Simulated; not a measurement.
Notes on YGa₂Ni

```yaml
crystal:
  lattice:
    - [4.43627, -0.05468, 0.01842]
    - [2.28464, -4.99476, 0.09333]
    - [-0.02951, 0.11082, -6.72452]
  atoms:
    - { symbol: Ga, position: [0.33926, 0.27782, 0.93517] }
    - { symbol: Ga, position: [0.62460, 0.74435, 0.42727] }
    - { symbol: Ga, position: [0.65134, 0.69743, 0.05840] }
    - { symbol: Ga, position: [0.33958, 0.31321, 0.57339] }
    - { symbol: Ni, position: [0.78171, 0.41471, 0.78048] }
    - { symbol: Ni, position: [0.22755, 0.59087, 0.22934] }
    - { symbol: Y, position: [0.08738, 0.86680, 0.76347] }
    - { symbol: Y, position: [0.87805, 0.14747, 0.23441] }
```

Method: RPBE, no spin polarisation; PAW, plane waves to 420 eV, 5×4×3 (shifted by 0, 0, 0.5 steps) mesh, fermi-dirac occupations (width 0.0184 eV), atoms fixed.

**Question.** Is it stable against the elements?

**Answer.** -0.51 eV an atom against the elements' usual phases (free molecules for gases, crystals otherwise, with no correction for O₂ or N₂), so it is bound against them; other compounds may still compete. Relaxing would lower it.

**Question.** Is the cell too large or too small?

**Answer.** The pressure is 0.3 GPa (compression positive), so with the atoms held at these fractions the cell is close to zero pressure; the forces are large, so a full relaxation may end otherwise. The principal stresses -6.3, -0.1, 7.3 GPa differ, so its shape would change too.

**Question.** Where is the largest force?

**Answer.** The largest is on Ga4: 1.54 eV/Å, components (-0.21, 0.36, 1.48). It makes 159° with the line to a nearest neighbour, Ga1 at 2.45 Å, pointing away from it.

**Question.** Is there a gap?

**Answer.** It is a metal, with about 4.5 states/eV a cell as the mean within 0.25 eV of the Fermi level, mostly Y d (37 %), Ga p (33 %) and Ni d (19 %).

Origin: a strained cell with displaced atoms, so it need not be a known compound. Caveats: no spin polarisation, so a magnetic state may lie lower; the k mesh is coarse if the cell is a metal; atoms or cell far from equilibrium; forces of this functional can be a tenth off on these datasets.

The run behind this (8 atoms in its input) needed 1.8 min on 2 threads (processor not recorded). The program was a development build.
